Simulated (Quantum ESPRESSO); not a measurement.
```
Al2HgS4
1.0
    0.00000     5.15868     5.15868
    5.15868     0.00000     5.15868
    5.15868     5.15868     0.00000
Al Hg S
4 2 8
Direct
  0.12500   0.62500   0.62500
  0.62500   0.62500   0.12500
  0.62500   0.12500   0.62500
  0.62500   0.62500   0.62500
  0.25000   0.25000   0.25000
  0.00000   0.00000   0.00000
  0.82952   0.39016   0.39016
  0.85984   0.85984   0.42048
  0.39016   0.82952   0.39016
  0.85984   0.85984   0.85984
  0.39016   0.39016   0.39016
  0.85984   0.42048   0.85984
  0.39016   0.39016   0.82952
  0.42048   0.85984   0.85984
```
The geometry is a computed Materials Project entry, not a measured one. It is Al2HgS4 in Fd-3m; whether this form has been observed was not checked. Stability against distortions was not tested.

A lattice sum over point charges, one formal value an element (Al +3, Hg +2, S -2), with no Sternheimer factor, costs far less than a self-consistent run. Taken along the main axis of each site's self-consistent tensor, it gives:

```tsv
site	V along that axis, point charges (a.u.)
Al (atoms 1, 2, 3, 4)	-0.007
S (atoms 7, 8, 9, 10, 11, 12, …)	0.008
```

Question: How do the values of the PAW reconstruction of the field gradient on a scalar-relativistic PBE ground state (a modified build of Quantum ESPRESSO, JTH datasets) compare?

Answer: 
```csv
site,"Vzz, PAW (a.u.)",PAW over point charges
Al,-0.058,8.7
S,0.365,47
```
  Cores are frozen. Against all-electron runs on small test molecules, this scheme's |Vzz| missed by −7 % on Al, −3 % on S.
